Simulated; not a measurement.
An unnamed-code run. Input:

Unnamed-code input:
```yaml
crystal:
  lattice:
    - [6.5648840222, 0.0, 0.0]
    - [0.0, 3.9926482809, 0.0]
    - [0.0, 0.0, 7.3771596463]
  atoms:
    - { symbol: Zr, position: [0.0086926513, 0.25, 0.8036832798] }
    - { symbol: Zr, position: [0.9913073487, 0.75, 0.1963167202] }
    - { symbol: Zr, position: [0.4913073487, 0.75, 0.3036832798] }
    - { symbol: Zr, position: [0.5086926513, 0.25, 0.6963167202] }
    - { symbol: Cu, position: [0.173309778, 0.25, 0.4214400654] }
    - { symbol: Cu, position: [0.826690222, 0.75, 0.5785599346] }
    - { symbol: Cu, position: [0.326690222, 0.75, 0.9214400654] }
    - { symbol: Cu, position: [0.673309778, 0.25, 0.0785599346] }
    - { symbol: Ge, position: [0.7789902116, 0.25, 0.400999043] }
    - { symbol: Ge, position: [0.2210097884, 0.75, 0.599000957] }
    - { symbol: Ge, position: [0.7210097884, 0.75, 0.900999043] }
    - { symbol: Ge, position: [0.2789902116, 0.25, 0.099000957] }
kpoints:
  mp_grid: { grid: [6, 10, 6] }
hamiltonian:
  xc: r2scan
  pseudopotentials: { kind: paw }
scf:
  occupations: { method: gaussian, width: 0.05 }
relax:
  f_tol: 0.01
  max_steps: 60
  cell: { stress_tol: 0.015 }
output: { eigenvalues: true }
```

Output (shortened):

```
Relaxation: its limit of steps is 60 (relax.max_steps)
Pseudopotentials: kind: paw
Pseudopotential: Zr, paw, valence charge 12
Pseudopotential: Cu, paw, valence charge 19
Pseudopotential: Ge, paw, valence charge 14
Functional definition: r2SCAN
Crystal: 12 atoms, lattice volume = 193.365 Å³
Basis set: ecut = 500 eV, 4895 PW (Γ), exchange–correlation on 192×120×216 points (64 copies of the dense FFT grid, shifted against one another)
Bands: 108, of which v1, the nominal top of the filled ones, is band 90 counted from 1 (89 counted from 0)
Symmetry: 8 space group operations
Space group: Pnma (ITA 62), of the structure as read, at distance tolerance 5.8e-5 Å
k-points: 96 of 360
PAW frozen core: Zr, regenerated for the run's functional
PAW frozen core: Cu, regenerated for the run's functional
PAW frozen core: Ge, regenerated for the run's functional
Initial wavefunctions: pseudopotential atomic-orbital guess
Eigensolver: davidson
Functional: x = r2scan, c = r2scan; τ floored in thin density (d = 2e-4 eV/Å³)
all-band conjugate gradients solve this SCF's bands
SCF 1 converged in 10 iterations: F = -60524.374681 eV  dr2 = 2.32e-8
relax step   1: F+E_penalty+E_count = -60524.37468122 eV  Δ(F+E_penalty+E_count) = +0.000e0 eV  max|allowed force component| = 1.941e-2 eV/Å  Δτ_max = 0.0000 Å  P = -0.010 GPa  Ω = 193.365 Å³  (10 SCF iters, dr2 threshold 1.00e-7 eV, accepted)
density extrapolation: transplant  |δρ|_rms = 5.209e-2 e/Å³  SAD shift = 4.138e-2 e/Å³
Crystal: 12 atoms, lattice volume = 193.192 Å³
Initial density: handed on by an earlier stage of this run
Initial wavefunctions: those handed on with the density
SCF 2 converged in 8 iterations: F = -60524.374821 eV  dr2 = 4.52e-8
relax step   2: F+E_penalty+E_count = -60524.37482137 eV  Δ(F+E_penalty+E_count) = -1.402e-4 eV  max|allowed force component| = 2.622e-2 eV/Å  Δτ_max = 0.0068 Å  P = +0.121 GPa  Ω = 193.192 Å³  energy of the carried Pulay correction = +9.978e-5 eV  (8 SCF …
density extrapolation: transplant  |δρ|_rms = 5.209e-2 e/Å³  SAD shift = 1.506e-2 e/Å³
Crystal: 12 atoms, lattice volume = 193.324 Å³
SCF 3 converged in 7 iterations: F = -60524.375146 eV  dr2 = 5.91e-8
relax step   3: F+E_penalty+E_count = -60524.37514610 eV  Δ(F+E_penalty+E_count) = -3.247e-4 eV  max|allowed force component| = 9.139e-3 eV/Å  Δτ_max = 0.0036 Å  P = +0.022 GPa  Ω = 193.324 Å³  energy of the carried Pulay correction = +2.337e-5 eV  (7 SCF …
density extrapolation: transplant  |δρ|_rms = 5.207e-2 e/Å³  SAD shift = 1.897e-2 e/Å³
Crystal: 12 atoms, lattice volume = 193.347 Å³
Basis set: ecut = 500 eV, 4899 PW (Γ), exchange–correlation on 192×120×216 points (64 copies of the dense FFT grid, shifted against one another)
SCF 4 converged in 7 iterations: F = -60524.375179 eV  dr2 = 6.61e-9
relax step   4: F+E_penalty+E_count = -60524.37517902 eV  Δ(F+E_penalty+E_count) = -3.293e-5 eV  max|allowed force component| = 8.436e-3 eV/Å  Δτ_max = 0.0024 Å  P = +0.011 GPa  Ω = 193.347 Å³  energy of the carried Pulay correction = +1.041e-5 eV  (7 SCF …
density extrapolation: transplant  |δρ|_rms = 5.206e-2 e/Å³  SAD shift = 1.037e-2 e/Å³
Crystal: 12 atoms, lattice volume = 193.363 Å³
SCF 5 converged in 6 iterations: F = -60524.375228 eV  dr2 = 9.43e-9
relax step   5: F+E_penalty+E_count = -60524.37522841 eV  Δ(F+E_penalty+E_count) = -4.938e-5 eV  max|allowed force component| = 2.868e-3 eV/Å  Δτ_max = 0.0012 Å  P = -0.004 GPa  Ω = 193.363 Å³  energy of the carried Pulay correction = +1.055e-6 eV  (6 SCF …
Crystal: 12 atoms, lattice volume = 193.363 Å³
Initial wavefunctions: pseudopotential atomic-orbital guess (no wavefunctions were taken with the density)
SCF 6 converged in 7 iterations: F = -60524.375221 eV  dr2 = 1.52e-12
relax step   6: F+E_penalty+E_count = -60524.37522142 eV  Δ(F+E_penalty+E_count) = +6.983e-6 eV  max|allowed force component| = 2.871e-3 eV/Å  Δτ_max = 0.0000 Å  P = -0.004 GPa  Ω = 193.363 Å³  stress off target by 5.82e-3 GPa  SCF on the basis re-selected at …
SCF converged after 7 iterations
Free energy (F): -60524.375221 eV
Harris-Foulkes:  -60524.375221 eV  (|F-HF|=0.00e0)
Internal energy: -60524.369365 eV  (E = F + TS)
E sigma→0 (E₀):  -60524.372293 eV
Entropy (-TS):   -0.005857 eV (-0.488 meV/atom)
Fermi energy:    15.460012 eV
--- Per-component energies (eV) ---
  E_band       = -2290.772547
  E_kinetic    = 2980.732772
  E_local      = -30154.951338  (includes V_loc(G=0)·N_el)
  E_nonlocal   = 3570.977709
  E_hartree    = 13209.505272
  E_xc         = -1243.222691
  E_vxc        = -1628.262863  (∫ρ·V_xc dr)
  E_paw        = -26727.001446  (= ΣΔE_a)
  E_vpaw       = -3580.340193  (= ΣTr[D̂ρ^β])
  E_aug_tail   = 0.000686  (compensation charges beyond the density's cutoff)
  E_vtau       = 102.060078  (kinetic-family band-sum trace: ∫τ·v_τ [+ j·A + Jᵃ·Aᵃ] dr)
  E_ewald      = -22154.203867
  E_core_change = -6.206462  (= ΣΔE_core)
  E_smearing   = -0.005857  (= −TS)
  E_closure    = 0.000000  (closes the sum)
  Σ components = -60524.375221   (vs F -60524.375221, Δ=0.00e0)
--- Forces (eV/Å), atoms counted from 1 ---
  atom   1  Zr     0.00055638     0.00000000     0.00003927
  atom   2  Zr    -0.00055638     0.00000000    -0.00003927
  atom   3  Zr    -0.00055638     0.00000000     0.00003927
  atom   4  Zr     0.00055638     0.00000000    -0.00003927
  atom   5  Cu    -0.00106375     0.00000000    -0.00250454
  atom   6  Cu     0.00106375     0.00000000     0.00250454
  atom   7  Cu     0.00106375     0.00000000    -0.00250454
  atom   8  Cu    -0.00106375     0.00000000     0.00250454
  atom   9  Ge    -0.00206046     0.00000000    -0.00287102
  atom  10  Ge     0.00206046     0.00000000     0.00287102
  atom  11  Ge     0.00206046     0.00000000    -0.00287102
  atom  12  Ge    -0.00206046     0.00000000     0.00287102
  max |Σ_I F_I| component: 1.73e-18 eV/Å
--- Stress (GPa, compression-positive) ---
       -0.005817       0.000000       0.000000
        0.000000      -0.002069       0.000000
        0.000000       0.000000      -0.002962
  P = ⅓ Tr σ = -0.0036 GPa (-0.036 kbar)
  The stress holds the Pulay correction. Without it, at fixed plane waves, as pw.x and ABINIT print it: P = -0.0958 GPa
  The stress includes an estimate of the error left by incomplete SCF convergence (largest component 0.0000 GPa).
--- Band table (eV; the first three rows and the last of 96) ---
  k-point 0: bands = ["-101.7453", "-101.7453", "-101.7452", "-101.7452", "-57.6051", "-57.6050", "-57.6050", "-57.6050", "-57.5868", "-57.5868", "-57.5858", "-57.5858", "-57.4868", "-57.4868", "-57.4853", "-57.4853", "-35.2759", "-35.2591", "-35.2471", …
  k-point 1: bands = ["-101.7453", "-101.7453", "-101.7452", "-101.7452", "-57.6051", "-57.6050", "-57.6050", "-57.6050", "-57.5868", "-57.5868", "-57.5858", "-57.5858", "-57.4868", "-57.4868", "-57.4853", "-57.4853", "-35.2752", "-35.2613", "-35.2450", …
  k-point 2: bands = ["-101.7453", "-101.7453", "-101.7452", "-101.7452", "-57.6051", "-57.6050", "-57.6050", "-57.6050", "-57.5868", "-57.5868", "-57.5858", "-57.5858", "-57.4868", "-57.4868", "-57.4853", "-57.4853", "-35.2730", "-35.2655", "-35.2409", …
  k-point 95: bands = ["-101.7452", "-101.7452", "-101.7452", "-101.7452", "-57.6050", "-57.6050", "-57.6050", "-57.6050", "-57.5864", "-57.5864", "-57.5864", "-57.5864", "-57.4860", "-57.4860", "-57.4860", "-57.4860", "-35.2501", "-35.2501", "-35.2501", …
  band table: 108 of 108 bands, residual norms ≤ 1.0e-3 eV
--- Relaxed structure (5 steps of the walk, 5 accepted, 1 SCFs on fresh bases) ---
  F+E_penalty+E_count = -60524.37522142 eV   max|allowed force component| = 2.871e-3 eV/Å   (the final SCF, on the basis selected at the relaxed cell)
to start a new deck from the relaxed geometry:
  cell:  # Å, volume = 193.3629 Å³
    - [6.559468446608603, 0.0, 0.0]
    - [0.0, 3.994533429549132, 0.0]
    - [0.0, 0.0, 7.379695989756952]
  atoms:
    - { symbol: Zr, position: [0.00906955473974463, 0.25, 0.8035934155227498] }
    - { symbol: Zr, position: [0.9909304452602553, 0.7500000000000001, 0.1964065844772498] }
    - { symbol: Zr, position: [0.4909304452602553, 0.7500000000000001, 0.3035934155227501] }
    - { symbol: Zr, position: [0.5090695547397446, 0.25, 0.6964065844772499] }
    - { symbol: Cu, position: [0.1722675341046922, 0.25, 0.42199132286080704] }
    - { symbol: Cu, position: [0.8277324658953077, 0.7500000000000001, 0.5780086771391928] }
    - { symbol: Cu, position: [0.3277324658953078, 0.7500000000000001, 0.9219913228608069] }
    - { symbol: Cu, position: [0.6722675341046922, 0.25, 0.07800867713919292] }
    - { symbol: Ge, position: [0.7784807375213086, 0.25, 0.40074845350509025] }
    - { symbol: Ge, position: [0.22151926247869144, 0.7500000000000001, 0.5992515464949096] }
    - { symbol: Ge, position: [0.7215192624786914, 0.7500000000000001, 0.9007484535050901] }
    - { symbol: Ge, position: [0.27848073752130853, 0.25, 0.09925154649490969] }
```

Cost: around 18 core-minutes (rough) on shared cores.

The workflow started from a Materials Project entry (that database holds measured and hypothetical structures alike); the Crystallography Open Database copy checked does not list it. Its standing as an ambient phase is unchecked. The cell was relaxed with r²SCAN under the symmetry of its start; its stability against distortions is not shown here. The run is not spin-polarised. Spin–orbit coupling is left out wherever it is not named.

Potentials: the later of the program's two PAW sets.

The unnamed code is a plane-wave DFT program.
